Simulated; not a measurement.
GaN (zinc blende), relaxed and computed with several functionals (plane waves, PAW).

```json
[
 {"functional": "LDA", "a (Å)": "4.455", "gap (eV)": "1.96", "B₀ by P(V) fit (GPa)": "202"},
 {"functional": "r²SCAN", "a (Å)": "4.498", "gap (eV)": "2.17", "B₀ by P(V) fit (GPa)": "196"},
 {"functional": "PBE", "a (Å)": "4.549", "gap (eV)": "1.54", "B₀ by P(V) fit (GPa)": "171"},
 {"functional": "HSE06", "a (Å)": "4.498", "gap (eV)": "3.00", "B₀ by P(V) fit (GPa)": "198"}
]
```

All cells were relaxed under the symmetry of their starts (and spin orders); stability against distortions was not tested throughout. Scalar-relativistic: spin–orbit coupling is off unless named, which matters more the heavier the elements.

Potentials: the earlier of the program's two PAW sets. The files were generated under PBE; for other functionals the program regenerates the frozen cores, and for LDA and PBEsol the local potential too.

The program is a plane-wave DFT code.
